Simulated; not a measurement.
BaTe:
```cif
data_Ba4Te4
_chemical_formula_sum 'Ba4 Te4'
_space_group_name_H-M_alt 'Fm-3m'
_space_group_IT_number 225
_space_group_name_Hall '-F 4 2 3'
_cell_length_a 6.94154
_cell_length_b 6.94154
_cell_length_c 6.94154
_cell_angle_alpha 90.000
_cell_angle_beta 90.000
_cell_angle_gamma 90.000
loop_
_atom_site_label
_atom_site_type_symbol
_atom_site_symmetry_multiplicity
_atom_site_Wyckoff_symbol
_atom_site_fract_x
_atom_site_fract_y
_atom_site_fract_z
_atom_site_occupancy
Ba1 Ba 4 a 0.00000 0.00000 0.00000 1
Te1 Te 4 b 0.50000 0.50000 0.50000 1
```
(The calculation used a cell of 2 atoms; values per cell refer to that cell.)

Relaxed with PBEsol.

Task: Decompose the optical modes at the zone centre into irreducible representations, and say which are infrared and Raman allowed.

Result: Point group m-3m: Γ_opt = T1u. Infrared: T1u. Raman: none.

Task: Assign frequencies (DFPT, plane-wave PAW PBEsol; without the LO–TO term).

Result: T1u 95 cm⁻¹.

The cell was relaxed with PBEsol under the symmetry of its start; of distortions, only those at the zone centre were tested. Scalar-relativistic: spin–orbit coupling is off unless named, which matters more the heavier the elements.

Potentials: the later of the program's two PAW sets.
